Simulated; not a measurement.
HfS3 (P2_1/m), relaxed with r²SCAN (plane waves, PAW): a = 5.142 Å, b = 3.609 Å, c = 9.224 Å, α = γ = 90.00°, β = 97.45°.

```
Item            Value
--------------  -----
gap (eV)         1.48
ΔH_f (eV/atom)  -1.37
```

Question: The same phase is relaxed and computed with PBE in the same code. What are the cell and these values now?

Answer: a = 5.1541 Å, b = 3.6189 Å, c = 9.8958 Å, α = 90.00°, β = 95.43°, γ = 90.00°.

- gap (eV) = 1.12
- ΔH_f (eV/atom) = -1.19

Standing as an ambient phase not checked: HfS3, P2_1/m (Hf on 2e, S on 2e, S on 2e, S on 2e). Weakly bound layers, chains or molecules computed without a dispersion correction, so cells and soft constants are ill determined: HfS3, P2_1/m (Hf on 2e, S on 2e, S on 2e, S on 2e) with r²SCAN; HfS3, P2_1/m (Hf on 2e, S on 2e, S on 2e, S on 2e) with PBE. All cells were relaxed under the symmetry of their starts (and spin orders); stability against distortions was not tested throughout. Rows with no word on spin ran without spin polarisation. Spin–orbit coupling is left out wherever it is not named.

Potentials: the earlier of the program's two PAW sets. The files were generated under PBE; for other functionals the program regenerates the frozen cores, and for LDA and PBEsol the local potential too.

The program is a plane-wave DFT code.

Formation energies count from the lowest solids of the elements computed at the same level, not from gases.
